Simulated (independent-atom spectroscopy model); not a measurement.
**X-ray reflectivity of Hf / MgO**

Simulated: specular X-ray reflectivity by Parratt recursion with Névot-Croce roughness and Henke factors; no beam divergence or background; θ is the grazing angle of incidence, not 2θ. Photon energy 10000 eV; layers from the top.

| layer | density (g/cm³) | thickness (nm) | roughness of its top (nm) |
| --- | --- | --- | --- |
| Hf | 11.72 | 4.15 | 0.95 |
| MgO | 3.58 | substrate | 0.85 |

(θ (°), log₁₀ R): (0.100, -0.05), (0.150, -0.08), (0.200, -0.13), (0.250, -0.43), (0.300, -0.65), (0.350, -0.85), (0.400, -1.05), (0.450, -1.27), (0.500, -1.50), (0.550, -1.75), (0.600, -2.02), (0.650, -2.31), (0.700, -2.63), (0.750, -3.00), (0.800, -3.43), (0.850, -3.96), (0.900, -4.63), (0.950, -5.03), (1.000, -4.77), (1.050, -4.60), (1.100, -4.55), (1.150, -4.58), (1.200, -4.66), (1.250, -4.80), (1.300, -4.96), (1.350, -5.17), (1.400, -5.41), (1.450, -5.68), (1.500, -5.99), (1.550, -6.35), (1.600, -6.78), (1.650, -7.29), (1.700, -7.95), (1.750, -8.62), (1.800, -8.51), (1.850, -8.31), (1.900, -8.26), (1.950, -8.31), (2.000, -8.42), (2.050, -8.59), (2.100, -8.79)

The reflectivity stays below one half from 0.25° on. Away from its ends the grid shows 2 minima deeper than 0.02 in log₁₀ R, and log₁₀ R is -8.8 at 2.1°.
